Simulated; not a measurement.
KBr (rock salt, space group No. 225) at seven volumes, plane-wave PAW PBE, scaled uniformly. One row is withheld.

```tsv
V (Å³/atom)	P (GPa)	gap on the k-mesh (eV)
34.296	1.59	4.56
35.427	0.97	4.47
36.558	?	?
37.688	0.00	4.31
38.819	-0.37	4.24
39.950	-0.68	4.17
41.080	-0.94	4.10
```

Question: Fit the shown pressures and predict the withheld one.

Answer: P = (3/2)B₀(x^(7/2) − x^(5/2))[1 + (3/4)(B′ − 4)(x − 1)] with x = (V₀/V)^(2/3). Least squares on the six rows gives V₀ = 37.692 Å³/atom, B₀ = 13.4 GPa, B′ = 4.80. At V = 36.558, x = 1.0206 and P = 0.44 GPa. The run itself gave 0.44 GPa.

Question: Do the same for the gap.

Answer: A parabola in y = ln(V/V₀) gives E_g = 4.31 + (-2.5)y + (1)y² eV; at y = -0.0305 that is 4.39 eV. The run gave 4.39 eV.

Space group Fm-3m (rock salt). Symmetry was held in the PBE relaxation; phonons on a q-mesh show no instability. Scalar-relativistic: spin–orbit coupling is off unless named, which matters more the heavier the elements.

Potentials: the later of the program's two PAW sets.
